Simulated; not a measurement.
**A N vacancy next to a N vacancy in β-Si3N4, 40 atoms, charge +2**

Level of theory: DFT, PBEsol, PAW, plane waves.

Command:

```sh
dft run in.yaml --threads 2 --pin off --max-ram 30400MiB --runs-dir r --events-out ev --progress --plain --backend cuda --devices 0, --max-vram 18GiB
```

The input less its lattice and atoms (starting moments on atoms near the defect: 2 μB in all):

```yaml
crystal:
  symmetry: { detect: false }
kpoints:
  mp_grid: { grid: [1, 1, 1], shift: [0.25, 0.25, 0.25] }
hamiltonian:
  xc: pbesol
total_charge: 2
magnetization:
  spin_polarized: true
scf:
  occupations: { method: fermi_dirac, width: 0.01 }
relax:
  f_tol: 0.03
  max_steps: 80
  escape_saddle: false
  adjacent_minimum: "off"
output:
  forces: true
  eigenvalues: true
  populations: true
  charged_corrections: { epsilon: 8 }
```

Start:

```xyz
40
Lattice="7.6247 0.0000 0.0000 -3.8124 6.6032 0.0000 0.0000 0.0000 8.7313" Properties=species:S:1:pos:R:3 pbc="T T T"
Si   -1.6087    5.0708    0.7650
Si   -1.6157    5.0903    3.6602
Si   -1.6134    5.0456    6.5307
Si    0.2040    2.6959    0.7442
Si    0.2259    2.6679    3.6046
Si    0.1994    2.7200    6.5579
Si    1.3461    5.4683    0.7376
Si    1.3676    5.4259    3.6162
Si    1.3581    5.4728    6.5660
Si    5.4767    1.5358    2.1869
Si    5.4306    1.5208    5.0843
Si    5.4219    1.5435    7.9778
Si    3.5628    3.9383    2.1794
Si    3.5947    3.9081    5.0749
Si    3.6306    3.9011    7.9827
Si    2.4095    1.1733    2.1837
Si    2.4589    1.1386    5.0930
Si    2.4560    1.1030    7.9895
N     0.0167    4.3987    0.7015
N    -0.0302    4.3877    6.5322
N     3.8281    2.2013    2.2047
N     3.8147    2.2014    5.0997
N     3.8164    2.2332    7.9623
N     2.4226    0.2083    0.7322
N     2.3895    0.2115    3.6491
N     2.3736    0.2115    6.5574
N     6.2427    2.0113    0.7348
N     6.2232    1.9976    3.6157
N     6.2592    1.9910    6.5228
N     2.8044    4.4226    0.6894
N     2.7746    4.4348    6.5669
N     1.4220    6.4593    2.1830
N     1.4336    6.4264    5.1106
N     1.4360    6.4137    8.0051
N    -2.4421    4.6222    2.1624
N    -2.4495    4.6126    5.1123
N    -2.4319    4.6114    8.0004
N     1.0678    2.1817    2.2099
N     1.0255    2.1652    5.0928
N     1.0226    2.2077    8.0002
```

Steps:

```
 step  energy less the first (eV)  largest force component (eV/Å)
start                       0.000                           2.615
    1                      -0.865                           1.697
    2                      -1.290                           0.530
    3                      -1.303                           0.463
    4                      -1.345                           0.261
    5                      -1.345                           0.178
    6                      -1.356                           0.082
    7                      -1.362                           0.118
    8                      -1.377                           0.200
    9                      -1.401                           0.444
   10                      -1.438                           0.656
   11                      -1.458                           0.444
   12                      -1.478                           0.129
   13                      -1.480                           0.060
   14                      -1.480                           0.013
```

A structure on the way, about -1.36 eV from the start:

```
Si N
1.0
     7.62472    0.00000    0.00000
    -3.81236    6.60320    0.00000
     0.00000    0.00000    8.73130
Si N
18 22
Direct
  0.17422 0.77049 0.08184
  0.15845 0.78103 0.41639
  0.17418 0.77041 0.75088
  0.23405 0.40727 0.08238
  0.23712 0.39702 0.41638
  0.23402 0.40729 0.75036
  0.59379 0.82369 0.08374
  0.54567 0.83061 0.41650
  0.59355 0.82375 0.74890
  0.83149 0.23183 0.24962
  0.83157 0.23205 0.58311
  0.82659 0.22865 0.91635
  0.76278 0.59018 0.25630
  0.76260 0.59056 0.57647
  0.76783 0.59208 0.91638
  0.41426 0.17638 0.24646
  0.41435 0.17651 0.58645
  0.40980 0.17746 0.91642
  0.33154 0.66700 0.09349
  0.33149 0.66703 0.73863
  0.67197 0.33270 0.25228
  0.67192 0.33279 0.58027
  0.66996 0.33282 0.91632
  0.33069 0.03217 0.08300
  0.33957 0.03185 0.41647
  0.33115 0.03217 0.74990
  0.97251 0.29496 0.08363
  0.98151 0.30791 0.41640
  0.97256 0.29499 0.74920
  0.69994 0.66846 0.08664
  0.69920 0.66810 0.74623
  0.66526 0.96773 0.25201
  0.66545 0.96805 0.58090
  0.66645 0.96555 0.91638
  0.02819 0.70360 0.25105
  0.02826 0.70349 0.58180
  0.03017 0.69998 0.91636
  0.31281 0.33815 0.25027
  0.31256 0.33800 0.58251
  0.30782 0.33738 0.91636
```

End:

```xyz
40
Lattice="7.6247 0.0000 0.0000 -3.8124 6.6032 0.0000 0.0000 0.0000 8.7313" Properties=species:S:1:pos:R:3 pbc="T T T"
Si   -1.6047    5.0744    0.7186
Si   -1.6350    5.0295    3.6354
Si   -1.6047    5.0736    6.5526
Si    0.2367    2.6812    0.7141
Si    0.2824    2.3774    3.6358
Si    0.2366    2.6814    6.5569
Si    1.3889    5.4391    0.7418
Si    0.6203    5.8013    3.6359
Si    1.3874    5.4390    6.5284
Si    5.4301    1.5557    2.1495
Si    5.4300    1.5563    5.1211
Si    5.4287    1.5030    8.0009
Si    3.5712    3.9492    2.2943
Si    3.5694    3.9505    4.9779
Si    3.5946    3.9222    8.0022
Si    2.5330    1.1623    2.1308
Si    2.5325    1.1622    5.1408
Si    2.4647    1.1634    8.0012
N    -0.0054    4.3913    0.8211
N    -0.0059    4.3914    6.4434
N     3.8521    2.2363    2.1938
N     3.8513    2.2359    5.0755
N     3.8425    2.2045    8.0013
N     2.4234    0.2011    0.7185
N     2.6427    0.1782    3.6359
N     2.4242    0.2011    6.5534
N     6.2971    1.9476    0.7225
N     6.2693    2.0208    3.6358
N     6.2970    1.9480    6.5492
N     2.7955    4.4271    0.7780
N     2.7932    4.4265    6.4949
N     1.3347    6.4289    2.1826
N     1.3347    6.4299    5.0892
N     1.3987    6.3703    8.0013
N    -2.4479    4.6576    2.1986
N    -2.4472    4.6565    5.0727
N    -2.4347    4.6227    8.0011
N     1.0875    2.1581    2.1839
N     1.0867    2.1580    5.0883
N     1.0725    2.2177    8.0011
```

The run converged.


(1) How much energy did the relaxation gain, and which atom moved most?

The moment started at 2 μB and ended at 0.0 μB; no other spin state is shown. The program warned that the state may not be the lowest. The one k point has no symmetry partners, which can distort the end along one axis.

Results:

(1) 1.48 eV in 14 steps, from a start with small random displacements; atom 8 (Si) moved 0.84 Å, the median atom 0.06 Å (drift of the whole cell removed).
